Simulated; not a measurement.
An input:

Input:
```yaml
crystal:
  lattice:
    - [4.5299592045, 0.0, 0.0]
    - [-2.2649796022, 3.9230597492, 0.0]
    - [0.0, 0.0, 6.3255447128]
  atoms:
    - { symbol: V, position: [0.0, 0.5, 0.1666666667] }
    - { symbol: V, position: [0.5, 0.0, 0.5] }
    - { symbol: V, position: [0.5, 0.5, 0.8333333333] }
    - { symbol: Si, position: [0.8374821391, 0.6749642782, 0.5] }
    - { symbol: Si, position: [0.1625178609, 0.8374821391, 0.8333333333] }
    - { symbol: Si, position: [0.3250357218, 0.1625178609, 0.1666666667] }
    - { symbol: Si, position: [0.1625178609, 0.3250357218, 0.5] }
    - { symbol: Si, position: [0.8374821391, 0.1625178609, 0.8333333333] }
    - { symbol: Si, position: [0.6749642782, 0.8374821391, 0.1666666667] }
kpoints:
  mp_grid: { grid: [11, 11, 7] }
  band_path:
    path:
      - [[0.0, 0.0, 0.0], [0.5, 0.0, 0.0], [0.3333333333, 0.3333333333, 0.0], [0.0, 0.0, 0.0], [0.0, 0.0, 0.5], [0.5, 0.0, 0.5], [0.3333333333, 0.3333333333, 0.5], [0.0, 0.0, 0.5]]  # Γ-M-K-Γ-A-L-H-A
      - [[0.5, 0.0, 0.5], [0.5, 0.0, 0.0]]  # L-M
      - [[0.3333333333, 0.3333333333, 0.5], [0.3333333333, 0.3333333333, 0.0]]  # H-K
    npoints: 12
hamiltonian:
  xc: r2scan
  pseudopotentials: { kind: paw }
scf:
  n_extra_bands: 18
  convergence: { dr2_threshold: 0.0000000001 }
  occupations: { method: gaussian, width: 0.05 }
checkpoint: { write: metal.run }
output:
  forces: true
  stress: true
  eigenvalues: true
  cutoff_correction: 700 eV
  dos:
    e_range: [-15.0, 12.0]
    de: 0.05
    nscf_kmesh: { grid: [16, 16, 10] }
    projected: { site_lists: { cell: [Si, V] } }
```

How many symmetry operations and irreducible k-points will the run report?

12 operations, 64 of 847 k-points.

With a cutoff of 500 eV, how many plane waves at Γ?

2861.

It took roughly 2.3 core-minutes on shared server cores.

Space group P6_222. The cell was relaxed with r²SCAN under the symmetry of its start; of distortions, only those at the zone centre were tested. No spin polarisation was allowed.

Potentials: the later of the program's two PAW sets.

The program is a plane-wave DFT code.
